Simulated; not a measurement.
Method: DFT PBE, scalar-relativistic, plane waves, PAW. All cells share a 420 eV cutoff and Γ-centred k meshes spaced at most about 0.3 Å⁻¹ (about 0.25 or finer for metals, 2π included). No spin polarisation.

Each guess is relaxed in cell and atoms at zero pressure, on a coarse mesh first where it starts far from rest and then on a converged one. The steps can't lower the symmetry of the start, but it can rise. Energies are static (0 K, no zero-point motion).

Two unrelaxed guesses for La₂BN:

Guess 1.

```
CELL_PARAMETERS angstrom
4.00076 0.00000 0.00000
-2.00038 3.46476 0.00000
0.00000 0.00000 5.07448
ATOMIC_POSITIONS crystal
La 0.33333 0.66667 0.27030
La 0.66667 0.33333 0.72970
B 0.00000 0.00000 0.50000
N 0.00000 0.00000 0.00000
```

Guess 2.

```
CELL_PARAMETERS angstrom
4.94879 0.00000 0.00000
-2.47439 4.28577 0.00000
0.00000 0.00000 4.43261
ATOMIC_POSITIONS crystal
La 0.33333 0.66667 0.50000
La 0.66667 0.33333 0.50000
B 0.00000 0.00000 0.50000
N 0.00000 0.00000 0.00000
```

Question: Do they relax into the same structure? If not, which is lower?

Answer: No. Guess 1 ends lower, by 0.83 eV/atom. Guess 1: P-3m1 at 17.6 Å³/atom → P-3m1 at 20.1 Å³/atom; Guess 2: P6/mmm at 23.5 Å³/atom → P6/mmm at 17.7 Å³/atom. Counting B or N atoms around La (for each partner element, those within 1.25 times its shortest distance or 1.15 times the sum of covalent radii, where it is the nearest in units of that sum or under 1.3; a plus sign parts groups by distance over the sum of covalent radii), the end of guess 1 has La 6 and the end of guess 2 has La 3+6. End of guess 1. Conventional cell: a = 3.649 Å, c = 6.978 Å. La has 3 N at 2.61 Å and 3 B at 2.87 Å; B is surrounded by 6 La at 2.87 Å, 2 N at 3.49 Å and 6 B at 3.65 Å; N is surrounded by 6 La at 2.61 Å and 2 B at 3.49 Å. End of guess 2. Conventional cell: a = 5.245 Å, c = 2.972 Å. La is surrounded by 5 La at 2.97–3.03 Å, 3 B at 3.03 Å and 6 N at 3.37 Å; B is surrounded by 2 N at 1.49 Å, 2 B at 2.97 Å and 6 La at 3.03 Å; N is surrounded by 2 B at 1.49 Å, 2 N at 2.97 Å and 12 La at 3.37 Å.

Ends held by symmetry can be saddle points.
